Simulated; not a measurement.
## Data sheet: BeS (DFT)

BeS:
```yaml
crystal:
  lattice:
    - [2.89467, 0.00000, 0.00000]
    - [0.00000, 2.89467, 0.00000]
    - [0.00000, 0.00000, 2.89467]
  atoms:
    - { symbol: Be, position: [0.00000, 0.00000, 0.00000] }
    - { symbol: S, position: [0.50000, 0.50000, 0.50000] }
```

Space group Pm-3m (No. 221), CsCl type; conventional cell a = 2.895 Å, b = 2.895 Å, c = 2.895 Å, α = 90.00°, β = 90.00°, γ = 90.00°.

Method: PBEsol in a plane-wave PAW code. Geometry: relaxed at this level of theory. Other levels are named where they apply.

Cell and energy:

```yaml
volume_per_atom: 12.13 Å³
density: 2.81 g/cm³
Formation energy from the elements (no fitted shifts): 0.32 eV/atom
```

Electronic structure:

```yaml
electronic_character: metallic (no gap)
Density of states at the Fermi level: 0.46 states/eV per atom (mean over ±0.08 eV)
```

Mechanics:

```yaml
Bulk modulus (Birch–Murnaghan fit): 91.1 GPa
Pressure derivative B′: 3.1
Elastic constants (relaxed ions, GPa): C11 = 117, C12 = 75.2, C44 = -31.0
mechanical_stability: unstable (C has a negative eigenvalue)
```

Phonons:

```yaml
zone_centre_stability: unstable, softest mode 306i cm⁻¹
```

The cell is a constructed one: a structure type filled with these elements; neither database checked (COD, Materials Project) lists it. COD files the formula under space group No. 216, so this cell is another polymorph or a model. Whether it is the stable phase at ambient conditions was not checked. The cell was relaxed with PBEsol under the symmetry of its start. As this level gives no gap, shear constants depend on the k-mesh and smearing (Fermi–Dirac, 0.1 eV here). As this level gives no gap, phonon frequencies hold no LO–TO term and depend on the k-mesh and smearing (Fermi–Dirac, 0.1 eV here). The references are the lowest solids computed at this level, not always the standard phases.

Potentials: the earlier of the program's two PAW sets. The files were generated under PBE; for other functionals the program regenerates the frozen cores, and for LDA and PBEsol the local potential too.
